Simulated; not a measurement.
Al₂ZnSe₄: computed property card

Al$_{2}$ZnSe$_{4}$:
```
CELL_PARAMETERS angstrom
     -2.75819     2.75819     5.41354
      2.75819    -2.75819     5.41354
      2.75819     2.75819    -5.41354
ATOMIC_POSITIONS crystal
  Al 0.25000 0.75000 0.50000
  Al 0.50000 0.50000 0.00000
  Zn 0.00000 0.00000 0.00000
  Se 0.39988 0.89224 0.02497
  Se 0.10776 0.13273 0.50764
  Se 0.86727 0.37491 0.97503
  Se 0.62509 0.60012 0.49236
```

Space group I-4 (No. 82); conventional cell a = 5.5164 Å, b = 5.5164 Å, c = 10.8271 Å, α = 90.00°, β = 90.00°, γ = 90.00°.

Method: PBEsol (plane waves, PAW). The cell and atoms are relaxed at this level. Other levels are named where they apply.

Cell and energy:

```json
{
 "volume_per_atom": "23.53 Å³",
 "density": "4.39 g/cm³",
 "Formation energy from the elements (no fitted shifts)": "-77 kJ/mol of atoms"
}
```

Electronic structure:

```json
{
  "band_gap": "2.20 eV (direct)",
  "valence_band_maximum": "at Γ",
  "conduction_band_minimum": "at Γ",
  "electron_effective_mass": "0.16, 0.16, 0.28 mₑ (principal values)",
  "Electron effective mass with spin–orbit coupling": "0.16, 0.16, 0.28 mₑ (principal values)",
  "Hole effective mass, band 1 of 2 at the edge": "0.95 along x, 0.76 along z (mₑ)",
  "Hole effective mass, band 2 of 2 at the edge": "0.18 along x, 0.76 along z (mₑ)",
  "Hole effective mass with spin–orbit coupling": "0.28, 0.28, 0.72 mₑ (principal values)",
  "HSE06 gap on the PBEsol cell": "3.34 eV",
  "Gap with spin–orbit coupling": "2.08 eV"
}
```

Mechanics:

```json
{
  "Bulk modulus (Birch–Murnaghan fit)": "42.9 GPa",
  "Pressure derivative B′": "4.8"
}
```

Dielectric response:

```json
{
  "Electronic dielectric constant ε∞ (DFPT)": "6.59 (xx = yy), 6.62 (zz)",
  "Born charges (a third of the trace)": "Al +2.47 to +2.49, Zn +2.01, Se -1.74 e"
}
```

Charges:

```json
{
  "bader_charges": "Al +2.11, Zn +0.71, Se -1.23 e"
}
```

The first step of the workflow began from a Materials Project structure, measured or hypothetical; the Crystallography Open Database files this formula in space group No. 82, but the cells were not matched. Whether it is the stable phase at ambient conditions was not checked. The cell was relaxed with PBEsol under the symmetry of its start; whether a distortion lowers the energy is not shown. The references are the lowest solids computed at this level, not always the standard phases. Scalar-relativistic: spin–orbit coupling is off unless named, which matters more the heavier the elements.

Potentials: the later of the program's two PAW sets.
